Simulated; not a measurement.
BRh (CsCl type, Pm-3m) at seven volumes, the unnamed program at the PBEsol level (PAW), scaled uniformly. One row is withheld.

```csv
V (Å³/atom),P (GPa)
8.763,37.82
9.052,?
9.341,10.55
9.630,-0.01
9.919,-8.94
10.208,-16.48
10.497,-22.80
```

Problem. Fit the shown pressures and predict the withheld one.

Solution. P = (3/2)B₀(x^(7/2) − x^(5/2))[1 + (3/4)(B′ − 4)(x − 1)] with x = (V₀/V)^(2/3). Least squares on the six rows gives V₀ = 9.630 Å³/atom, B₀ = 323 GPa, B′ = 4.61. At V = 9.052, x = 1.0421 and P = 23.07 GPa. The run itself gave 23.05 GPa.

The cell is a constructed one: a structure type filled with these elements; neither database checked (COD, Materials Project) lists it. Whether it is the stable phase at ambient conditions was not checked. Symmetry was held in the PBEsol relaxation. At this level the phase is dynamically unstable (imaginary phonons). No spin polarisation was allowed.

Potentials: the earlier of the program's two PAW sets. The files were generated under PBE; for other functionals the program regenerates the frozen cores, and for LDA and PBEsol the local potential too.
